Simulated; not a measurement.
Input:

Input:
```yaml
crystal:
  lattice:
    - [1.3914296229, 0.8033422674, 5.8534644674]
    - [-1.3914296229, 0.8033422674, 5.8534644674]
    - [0.0, -1.6066845347, 5.8534644674]
  atoms:
    - { symbol: Co, position: [0.5, 0.5, 0.5] }
    - { symbol: Pt, position: [0.0, 0.0, 0.0] }
    - { symbol: O, position: [0.887693351, 0.887693351, 0.887693351] }
    - { symbol: O, position: [0.112306649, 0.112306649, 0.112306649] }
kpoints:
  mp_grid: { grid: [17, 17, 17] }
  band_path:
    path:
      - [[0.0, 0.0, 0.0], [0.5, 0.5, 0.5], [0.820776388, 0.179223612, 0.5]]  # Γ-T-H_2
      - [[0.5, -0.179223612, 0.179223612], [0.5, 0.0, 0.0], [0.0, 0.0, 0.0], [0.339611806, -0.339611806, 0.0]]  # H_0-L-Γ-S_0
      - [[0.660388194, 0.0, 0.339611806], [0.5, 0.0, 0.5], [0.0, 0.0, 0.0]]  # S_2-F-Γ
    npoints: 16
basis: { xc_grid: 2 }
hamiltonian:
  xc: lda
  pseudopotentials: { kind: paw }
scf:
  n_extra_bands: 8
  convergence: { dr2_threshold: 0.0000000001 }
  occupations: { method: gaussian, width: 0.05 }
checkpoint: { write: metal.run }
output:
  forces: true
  stress: true
  eigenvalues: true
  cutoff_correction: 700 eV
  dos:
    e_range: [-15.0, 12.0]
    de: 0.05
    nscf_kmesh: { grid: [26, 26, 26] }
    projected: { site_lists: { cell: [Co, O, Pt] } }
```

Output (shortened):

```
basis.fft_grid_basis auto: the FFT boxes are laid along the combinations [[1, 0, -1], [0, 1, -1], [0, 0, 1]] of the cell's own vectors, 2.783, 2.783 and 6.070 …
Pseudopotential: Co, paw, valence charge 17
Pseudopotential: Pt, paw, valence charge 18
Pseudopotential: O, paw, valence charge 6
Functional definition: SPW92
Crystal: 4 atoms, lattice volume = 39.258 Å³
Basis set: ecut = 420 eV, 769 PW (Γ), FFT grids on a1−a3, a2−a3, a3, exchange–correlation on 40×40×90 points (8 copies of the dense FFT grid, shifted against one another)
Bands: 32, of which v1, the nominal top of the filled ones, is band 24 counted from 1 (23 counted from 0)
Symmetry: 12 space group operations
Space group: R-3m (ITA 166), of the structure as read, at distance tolerance 3.4e-5 Å
k-points: 489 of 4913
SCF iter   1: F=—  HF=-18417.043593 eV  |F-HF|=—  |Δ(HF+E_count)|=         —  Δρ=2.17e-2  dr2=1.36e-1  ethr=1.77e-3  ⟨swp⟩=6.4  Hψ=64875  notcnv=0  defer=11
preconditioner: auto → none
SCF iter   2: F=—  HF=-18417.011474 eV  |F-HF|=—  |Δ(HF+E_count)|=   3.21e-2  Δρ=8.72e-3  dr2=2.44e-2  ethr=2.89e-4  ⟨swp⟩=2.7  Hψ=28642  notcnv=0  defer=1856
SCF iter   3: F=—  HF=-18417.007783 eV  |F-HF|=—  |Δ(HF+E_count)|=   3.69e-3  Δρ=1.66e-3  dr2=1.03e-3  ethr=5.19e-5  ⟨swp⟩=2.0  Hψ=14972  notcnv=0  defer=1860
SCF iter   4: F=—  HF=-18417.007585 eV  |F-HF|=—  |Δ(HF+E_count)|=   1.98e-4  Δρ=4.78e-4  dr2=3.83e-5  ethr=2.20e-6  ⟨swp⟩=2.2  Hψ=20782  notcnv=0  defer=1860
SCF iter   5: F=—  HF=-18417.007577 eV  |F-HF|=—  |Δ(HF+E_count)|=   7.66e-6  Δρ=1.22e-4  dr2=3.26e-6  ethr=8.16e-8  ⟨swp⟩=2.0  Hψ=20483  notcnv=0  defer=1860
SCF iter   6: F=—  HF=-18417.007575 eV  |F-HF|=—  |Δ(HF+E_count)|=   2.09e-6  Δρ=1.89e-5  dr2=3.93e-8  ethr=6.94e-9  ⟨swp⟩=2.3  Hψ=22635  notcnv=0  defer=1860
SCF iter   7: F=—  HF=-18417.007575 eV  |F-HF|=—  |Δ(HF+E_count)|=   1.11e-8  Δρ=3.13e-6  dr2=2.49e-9  ethr=8.37e-11  ⟨swp⟩=2.0  Hψ=23457  notcnv=0  defer=1860
SCF iter   8: F=-18417.007575 eV  HF=-18417.007575 eV  |F-HF|=5.46e-11  |Δ(HF+E_count)|=  4.55e-10  Δρ=3.79e-7  dr2=6.21e-11  ethr=1.00e-12  ⟨swp⟩=7.4  Hψ=76556  notcnv=0
the last iteration of the SCF fills more bands at one k-point than at another …
SCF 1 converged in 8 iterations: F = -18417.007575 eV  dr2 = 6.21e-11
NSCF: frozen V_eff on 115 k-points
NSCF: frozen V_eff on 1652 k-points
SCF converged after 8 iterations
Free energy (F): -18417.007575 eV
Harris-Foulkes:  -18417.007575 eV  (|F-HF|=5.46e-11)
Internal energy: -18417.007090 eV  (E = F + TS)
E sigma→0 (E₀):  -18417.007332 eV
Entropy (-TS):   -0.000486 eV (-0.121 meV/atom)
Estimated correction to a cutoff of 700 eV: -0.025203 eV
Fermi energy:    17.355270 eV
--- Per-component energies (eV) ---
  E_band       = -445.969778
  E_kinetic    = 1441.033089
  E_local      = -5573.844772  (includes V_loc(G=0)·N_el)
  E_nonlocal   = 768.123151
  E_hartree    = 2232.695010
  E_xc         = -562.469001
  E_vxc        = -693.140872  (∫ρ·V_xc dr)
  E_paw        = -10922.542386  (= ΣΔE_a)
  E_vpaw       = -853.535519  (= ΣTr[D̂ρ^β])
  E_aug_tail   = 0.004931  (compensation charges beyond the density's cutoff)
  E_ewald      = -5801.083073
  E_core_change = 1.075963  (= ΣΔE_core)
  E_smearing   = -0.000486  (= −TS)
  E_closure    =  0.000000  (closes the sum)
  Σ components = -18417.007575   (vs F -18417.007575, Δ=0.00e0)
  [band-id]    e_kinetic+e_local+e_nonlocal+2·e_hartree+e_vxc+e_vpaw+e_augmentation_tail = -445.969974   (vs E_band -445.969778, Δ=-1.96e-4)
--- Forces (eV/Å), atoms counted from 1 ---
  atom   1  Co     0.00000000     0.00000000     0.00000000
  atom   2  Pt     0.00000000     0.00000000     0.00000000
  atom   3  O      0.00000000     0.00000000     0.00112231
  atom   4  O      0.00000000     0.00000000    -0.00112231
  max |Σ_I F_I| component: 9.25e-18 eV/Å
--- Stress (GPa, compression-positive) ---
        0.006916       0.000000       0.000000
        0.000000       0.006916       0.000000
        0.000000       0.000000       0.008160
  P = ⅓ Tr σ = 0.0073 GPa (0.073 kbar)
--- Band table (eV; the first three rows and the last of 489) ---
  k-point 0: bands = ["-81.7074", "-77.7025", "-41.3956", "-41.3956", "-41.3703", "-36.2369", "-35.4589", "-35.4589", "-4.6222", "-2.4426", "7.0116", "9.7500", "10.2808", "10.2808", "12.4074", "13.7447", "13.7447", "13.8692", "13.8692", "15.2855", "15.2855", …
  k-point 1: bands = ["-81.7067", "-77.7021", "-41.3989", "-41.3964", "-41.3698", "-36.2355", "-35.4706", "-35.4618", "-4.5764", "-2.4392", "7.0674", "9.8551", "10.1463", "10.3018", "12.5277", "13.4840", "13.5959", "13.8303", "13.9802", "15.2536", "15.3134", …
  k-point 2: bands = ["-81.7047", "-77.7012", "-41.4085", "-41.3986", "-41.3682", "-36.2314", "-35.5041", "-35.4700", "-4.4426", "-2.4299", "7.2268", "9.8369", "10.1508", "10.3617", "12.7316", "12.9420", "13.2874", "13.6910", "14.2523", "14.9924", "15.3236", …
  k-point 488: bands = ["-81.7067", "-77.7021", "-41.3989", "-41.3964", "-41.3697", "-36.2356", "-35.4706", "-35.4618", "-4.2969", "-2.9005", "8.7939", "9.4426", "10.1326", "10.4451", "10.7275", "12.7901", "12.9480", "13.8136", "13.9694", "15.3591", …
```

Cost: very roughly 2.9 core-minutes on shared cores.

Symmetry was held in the LDA relaxation; of distortions, only those at the zone centre were tested. The run is not spin-polarised. No Hubbard U is applied. Without spin polarisation and U, an open-shell compound can come out a false metal. Spin–orbit coupling is left out wherever it is not named.

Potentials: the later of the program's two PAW sets.

The program is a plane-wave DFT code.
